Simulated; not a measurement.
Clean, relaxed (100) surface of Cu, space group Fm-3m (No. 225) (top face towards +c; atoms held fixed, by place in the list: 1, 2):

```yaml
crystal:
  lattice:
    - [2.51968, 0.00000, 0.00000]
    - [0.00000, 2.51968, 0.00000]
    - [0.00000, 0.00000, 24.12674]
  atoms:
    - { symbol: Cu, position: [0.50000, 0.50000, 0.35231] }
    - { symbol: Cu, position: [0.00000, 0.00000, 0.42615] }
    - { symbol: Cu, position: [0.50000, 0.50000, 0.50004] }
    - { symbol: Cu, position: [0.00000, 0.00000, 0.57409] }
    - { symbol: Cu, position: [0.50000, 0.50000, 0.64555] }
```

Method: DFT PBEsol, scalar-relativistic, plane waves, PAW. Cutoff 420 eV; k points 11×11×1 on the computed 5-atom cell (Γ-centred); Gaussian smearing, width 0.10 eV; no spin polarisation. The cell repeats along c with a dipole correction in the vacuum.

C (atom) is adsorbed on the top face, one adsorbate per 6.3 Å², and relaxed from 3 starting sites (fractions of a and b). E_ads counts from the clean slab and the free adsorbate (spin-polarised where it has unpaired electrons); negative means bound. Heights count from the highest slab atom after relaxation. Δφ is the top face's. Δp counts per cell along +c. Bonded neighbours lie within 1.25 times the sum of covalent radii (1.35 for H) and, on that scale, within 12 % of the closest. With the adsorbate the cell is lengthened along c to keep the vacuum.

```tsv
start	ends at	E_ads (eV)	height (Å)	shortest contact	Δφ (eV)	Δp (e·Å)
top (Cu) at (0.50, 0.50)	(0.50, 0.50), 1 bonded neighbour (Cu)	-3.73	1.82	C–Cu 1.82 Å	+2.17	-0.074
bridge (Cu-Cu) at (0.00, 0.50)	(0.00, 0.50), 2 bonded neighbours (Cu)	-4.25	1.43	C–Cu 1.91 Å	+2.25	-0.078
hollow (over Cu) at (0.00, 0.00)	(0.00, 0.00), 4 bonded neighbours (Cu)	-4.93	0.72	C–Cu 1.92 Å	+1.48	-0.054
```

Among the sites tried, the lowest end comes from the hollow (over Cu) at (0.00, 0.00) start; other sites may lie lower.

Each end is the local minimum or symmetric point that its start leads to. The slab is only 7.1 Å thick, so the energies aren't converged with thickness.

The adsorbed runs have no spin polarisation, so weakly bound open-shell ends lie too high.

Wall time of the runs, where recorded: PBEsol cell relaxation, 2.3 s on 4 threads; PBEsol single point, 86 s on 4 threads; PBEsol relaxation (4 runs, 5 to 6 atoms), 2.1 to 5.8 min each on one thread. They ran on various AMD EPYC and Intel Xeon processors (where recorded). Launch command of the longest: `dft run input.yaml --threads 1 --pin off --max-ram 2560MiB --backend cpu --events-out ev --progress --plain --runs-dir out`. Each time covers all that its run computed. Some hosts were shared with other jobs. The program was a development build.
